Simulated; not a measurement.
# MgSe: computed property card

MgSe:
```
CELL_PARAMETERS angstrom
      4.22868     0.00000     0.00000
     -2.11434     3.66214     0.00000
      0.00000     0.00000     6.81284
ATOMIC_POSITIONS crystal
  Mg 0.66667 0.33333 0.49792
  Mg 0.33333 0.66667 0.99792
  Se 0.66667 0.33333 0.87708
  Se 0.33333 0.66667 0.37708
```

Space group P6_3mc (No. 186), wurtzite; conventional cell a = b = 4.229 Å, c = 6.813 Å, α = β = 90.00°, γ = 120.00°.

Method: HSE06 in a plane-wave PAW code. Geometry: relaxed at this level of theory. Other levels are named where they apply.

**Cell and energy**

```
Property             Result
---------------  ----------
Volume per atom    26.38 Å³
Density          3.25 g/cm³
```

**Electronic structure**

```
Property                                                                              Result
----------------------------  --------------------------------------------------------------
Band gap                                                                    3.62 eV (direct)
Valence-band maximum                                                                    at Γ
Conduction-band minimum                                                                 at Γ
Gap with spin–orbit coupling  3.50 eV (at the special points and the edges found without it)
```

**Mechanics**

```
Quantity                              Result
----------------------------------  --------
Bulk modulus (Birch–Murnaghan fit)  48.8 GPa
Pressure derivative B′                   4.0
```

**Charges**

```
Property                      Value
-------------  --------------------
Bader charges  Mg +1.64, Se -1.64 e
```

The workflow started from a Materials Project entry (that database holds measured and hypothetical structures alike); the Crystallography Open Database copy checked does not list it. COD files the formula under space group No. 225. Its standing as an ambient phase is unchecked. Symmetry was held in the HSE06 relaxation; its stability against distortions is not shown here. The hybrid was solved on a coarse mesh, the path and, where they were found, the r²SCAN edge points; its band edges are the extreme levels among these. Spin–orbit coupling is left out wherever it is not named.

Potentials: the earlier of the program's two PAW sets. The files were generated under PBE; for other functionals the program regenerates the frozen cores, and for LDA and PBEsol the local potential too.
